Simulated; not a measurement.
ScTi₃N (anti-perovskite, Pm-3m) under volume change, the unnamed program at the PBEsol level (PAW), scaled uniformly.

```
V (Å³/atom)  E − E(relaxed) (meV/atom)  P (GPa)
-----------  -------------------------  -------
13.454                            63.4    16.48
13.897                            26.8    10.16
14.341                             6.4     4.71
14.785                             0.0     0.00
15.228                             5.8    -4.07
15.672                            22.1    -7.60
16.115                            47.4   -10.64
```

**Question.** What does a third-order Birch–Murnaghan fit give for V₀, B₀ and B′?

**Answer.** V₀ = 14.78 Å³/atom, B₀ = 146 GPa, B′ = 3.8.

The start of the workflow was typed in or built on a structure type; neither database checked (COD, Materials Project) lists it. Its standing as an ambient phase is unchecked. Symmetry was held in the PBEsol relaxation; its stability against distortions is not shown here. The workflow began spin-polarised and lost its moments.

Potentials: the earlier of the program's two PAW sets. The files were generated under PBE; for other functionals the program regenerates the frozen cores, and for LDA and PBEsol the local potential too.
